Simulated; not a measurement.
# How far is this Ga2O from the hull?

Theory: DFT PBE, scalar-relativistic, plane waves, PAW. All cells share a 420 eV cutoff and Γ-centred k meshes spaced at most about 0.3 Å⁻¹ (about 0.25 or finer for metals, 2π included). No spin polarisation.

Energies over the elements count from the elements' standard structures at the same level (O₂ as a molecule), with no fitted energy shifts.

These are static total energies at zero pressure.

The competitors are the elements and 2 reference phases of this chemical system (from databases or known types: Ga2O, Ga2O3), relaxed at the same level; other known phases may be missing.

The candidate was reached from: random cell.

```xyz
3
Lattice="3.8531 0.0000 0.0000 0.0000 3.8531 0.0000 0.0000 0.0000 3.7802" Properties=species:S:1:pos:R:3 pbc="T T T"
Ga    0.0000    0.0000    0.0000
Ga    1.9265    1.9265    0.0000
O     1.9265    1.9265    1.8901
```

Q: Where does it stand against these competitors?

A: Not stable. Its formation energy is -0.305 eV/atom. The lowest competing mixture at this composition is this:

| phase | space group | source | share of atoms | ΔE_f (eV/atom) |
| --- | --- | --- | --- | --- |
| Ga | - | element | 0.4444 | -0.0013 |
| Ga2O3 | C2/m (No. 12) | Materials Project | 0.5556 | -1.823 |

The lowest database cell of Ga (-0.0013) lies slightly below the reference, hence the non-zero entry.

The mixture lies at -1.013 eV/atom, and the candidate lies 0.71 eV/atom above it. The candidate matches no cell in the subsets of the Crystallography Open Database and the Materials Project at hand. A phase this far over the hull is unlikely to be made.
